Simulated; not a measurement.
### Question
InPd (CsCl type, space group No. 221) is relaxed with DFT-LDA with PAW potentials. What lattice parameters of the conventional cell result?

### Answer
a = 3.215 Å.

Space group Pm-3m (CsCl type). The cell was relaxed with LDA under the symmetry of its start; of distortions, only those at the zone centre were tested. No spin polarisation was allowed.

Potentials: the later of the program's two PAW sets.
